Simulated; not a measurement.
Ta2O5:
```yaml
crystal:
  lattice:
    - [3.66567, 0.00000, 0.00000]
    - [0.00000, 6.45647, 0.00000]
    - [0.00000, 0.00000, 7.71480]
  atoms:
    - { symbol: O, position: [0.99932, 0.67966, 0.50000] }
    - { symbol: O, position: [0.00068, 0.32034, 0.50000] }
    - { symbol: O, position: [0.00068, 0.67966, 0.00000] }
    - { symbol: O, position: [0.99932, 0.32034, 0.00000] }
    - { symbol: O, position: [0.50000, 0.50000, 0.75000] }
    - { symbol: O, position: [0.50000, 0.50000, 0.25000] }
    - { symbol: Ta, position: [0.50000, 0.50000, 0.50000] }
    - { symbol: Ta, position: [0.50000, 0.50000, 0.00000] }
    - { symbol: O, position: [0.50000, 0.00000, 0.50000] }
    - { symbol: O, position: [0.50000, 0.00000, 0.00000] }
    - { symbol: Ta, position: [0.00000, 0.00000, 0.50000] }
    - { symbol: Ta, position: [0.00000, 0.00000, 0.00000] }
    - { symbol: O, position: [0.00000, 0.00000, 0.75000] }
    - { symbol: O, position: [0.00000, 0.00000, 0.25000] }
```

Relaxed with r²SCAN.

Q: Give charges and volumes of the independent atoms from Bader basins, DFT-r²SCAN with PAW potentials.

A: 

```tsv
atom	Bader charge (e)	Bader volume (Å³)
O1	-1.26	13.7
O5	-1.16	15.9
Ta7	+3.07	10.4
O9	-1.25	13.6
Ta11	+3.09	8.6
O13	-1.23	15.4
```

Space group Pccm (No. 49). The workflow started from an entry of the Crystallography Open Database (COD); the relaxed cell is very nearly Pmmm with c halved. Its standing as an ambient phase is unchecked. The r²SCAN relaxation kept the symmetry of its start; whether a distortion lowers the energy is not shown. The run is not spin-polarised. Scalar-relativistic: spin–orbit coupling is off unless named, which matters more the heavier the elements.

Potentials: the later of the program's two PAW sets.
